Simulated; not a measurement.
## Ta2C and its competing phases

Level of theory: DFT PBE, scalar-relativistic, plane waves, PAW. All cells share a 420 eV cutoff and Γ-centred k meshes spaced at most about 0.3 Å⁻¹ (about 0.25 or finer for metals, 2π included). No spin polarisation.

Formation energies are uncorrected and refer to the elements' standard structures at the same level.

These are static total energies at zero pressure. These runs have no spin–orbit coupling, which can matter for Ta. The reference form of C is held partly by dispersion forces, which this level lacks.

The competitors are the elements and 4 reference phases of this chemical system (from databases or known types: Ta2C, Ta3C2, Ta4C3, TaC), relaxed at the same level; other known phases may be missing.

The candidate was reached from: random cell.

```cif
data_structure
_symmetry_space_group_name_H-M 'P4/mmm'
_symmetry_Int_Tables_number 123
_cell_length_a 3.0741
_cell_length_b 3.0741
_cell_length_c 4.4835
_cell_angle_alpha 90.000
_cell_angle_beta 90.000
_cell_angle_gamma 90.000
_cell_volume 42.37
loop_
_atom_site_label
_atom_site_type_symbol
_atom_site_symmetry_multiplicity
_atom_site_Wyckoff_symbol
_atom_site_fract_x
_atom_site_fract_y
_atom_site_fract_z
_atom_site_occupancy
Ta1 Ta 1 d 0.50000 0.50000 0.50000 1
Ta2 Ta 1 a 0.00000 0.00000 0.00000 1
C1 C 1 c 0.50000 0.50000 0.00000 1
```

Question: Is it stable, and against what?

Answer: Not the lowest form: another structure of the same formula lies lower. Its formation energy is -0.361 eV/atom. The lowest competing phase at this composition is this:

```tsv
phase	space group	source	share of atoms	ΔE_f (eV/atom)
Ta2C	P-3m1 (No. 164)	COD	1.0000	-0.617
```

The candidate lies 0.26 eV/atom above this phase. The candidate matches no cell in the subsets of the Crystallography Open Database and the Materials Project at hand. The margin is far too high for a likely synthesis.
